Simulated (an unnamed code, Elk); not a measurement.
## Core-level binding energy of Os in elemental Os

```xyz
2
Lattice="2.7306 0.0000 0.0000 -1.3653 2.3648 0.0000 0.0000 0.0000 4.4236" Properties=species:S:1:pos:R:3 pbc="T T T"
Os    0.0000    1.5765    1.1059
Os    1.3653    0.7883    3.3177
```

The cell is held at a set volume and isn't relaxed, so it needn't be at zero pressure.

All numbers are PBE results (scalar-relativistic) from Elk 11.2.3 (with local patches), with a Γ-centred 11×11×6 k mesh, Fermi–Dirac smearing of 0.082 eV, R·Kmax = 7, lmax = 8, sphere radii Os 2.43 bohr, no spin polarisation. Methods: all-electron APW+lo with Dirac cores.

Spin–orbit coupling is left out of the bands (the Dirac cores keep it), which matters for the heavy atoms. Elk's basis wasn't converged run by run.

Part or all of an electron is taken from a core state of atom 1 (Os) and put into the lowest empty bands, so the cell stays neutral. The hole repeats at 2.7 Å and is shared by both spins, which makes its energy higher than that of a spin-polarised hole, most of all for deep s shells.

```tsv
hole	ground-state level below the Fermi level (eV)	ΔE per electron (eV)	level below the new Fermi level (eV)	valence charge drawn into the sphere (e)
0.50 in 4d5/2	261.76	264.62	267.69	0.553
1.00 in 4d5/2	261.76	267.56	273.45	1.113
1.00 in 4d3/2	276.29	?	?	1.114
```

Problem. Give the missing entry: row "1.00 in 4d3/2", column "level below the new Fermi level (eV)".

Solution. 288.36.

Problem. Give the missing entry: row "1.00 in 4d3/2", column "ΔE per electron (eV)".

Solution. 282.27.

Problem. Which two entries should agree by Slater's transition-state argument, and do they?

Solution. The level at half a hole and the energy of the whole hole: 267.69 against 267.56 eV, a difference of 0.13 eV. The whole hole costs 5.8 eV more than the depth of the ground-state level.

Problem. What spin–orbit splitting do the two whole holes give?

Solution. 14.72 eV, against 14.53 eV between the ground-state levels.

Problem. What does the unnamed code give on PAW files with a hole dataset, in the same cell and mesh (cutoff 420 eV, files made under PBE, valence without spin)?

Solution. 4f 51.54 eV, 3d 1977.22 eV, 2p 11372.67 eV, 4d 272.81 eV. For p, d and f shells these are weighted means of the spin–orbit lines, which lie above the line of higher j. 

Problem. Replace the atom by Ir (the equivalent core). How alike is the screening?

Solution. The sphere gains 1.135 e over the ground state, against 1.113 e of valence charge with the whole hole.

Wall-clock times with 2 atoms in the input: unnamed code (2 runs), 3.8 to 8.9 s each. They ran on one thread of Intel Xeon Platinum 8488C (Sapphire Rapids). Each time covers all that its run computed. The hosts were shared, so the times are rough. The unnamed code was a development build.
